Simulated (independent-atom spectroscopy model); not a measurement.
X-ray reflectivity of MoSe₂ / CuO / GaAs

Calculated: specular X-ray reflectivity by Parratt recursion with Névot-Croce roughness and Henke factors; no beam divergence or background; θ is the grazing angle of incidence, not 2θ. Photon energy 8047.8 eV; layers from the top.

| layer | density (g/cm³) | thickness (nm) | roughness of its top (nm) |
| --- | --- | --- | --- |
| MoSe₂ | 6.55 | 19.7 | 0.75 |
| CuO | 5.99 | 20 | 0.29 |
| GaAs | 5.32 | substrate | 0.92 |

```
θ (°)  log₁₀ R
 0.07    -0.01
 0.09    -0.01
 0.11    -0.01
 0.13    -0.02
 0.15    -0.02
 0.17    -0.02
 0.19    -0.03
 0.21    -0.03
 0.23    -0.04
 0.25    -0.04
 0.27    -0.05
 0.29    -0.07
 0.31    -0.09
 0.33    -0.15
 0.35    -0.44
 0.37    -0.59
 0.39    -0.93
 0.41    -1.28
 0.43    -1.23
 0.45    -1.37
 0.47    -1.59
 0.49    -1.60
 0.51    -1.61
 0.53    -1.79
 0.55    -2.07
 0.57    -2.16
 0.59    -2.10
 0.61    -2.14
 0.63    -2.29
 0.65    -2.40
 0.67    -2.38
 0.69    -2.37
 0.71    -2.48
 0.73    -2.70
 0.75    -2.88
 0.77    -2.85
 0.79    -2.81
 0.81    -2.87
 0.83    -2.99
 0.85    -3.06
 0.87    -3.03
 0.89    -3.02
 0.91    -3.11
 0.93    -3.31
 0.95    -3.49
 0.97    -3.50
 0.99    -3.45
 1.01    -3.47
 1.03    -3.56
 1.05    -3.64
 1.07    -3.63
 1.09    -3.60
 1.11    -3.65
 1.13    -3.79
 1.15    -3.99
 1.17    -4.11
 1.19    -4.09
 1.21    -4.06
 1.23    -4.09
 1.25    -4.17
```

The reflectivity stays below one half from 0.35° on. Away from its ends the grid shows 8 minima deeper than 0.02 in log₁₀ R, and log₁₀ R is -4.2 at 1.25°.
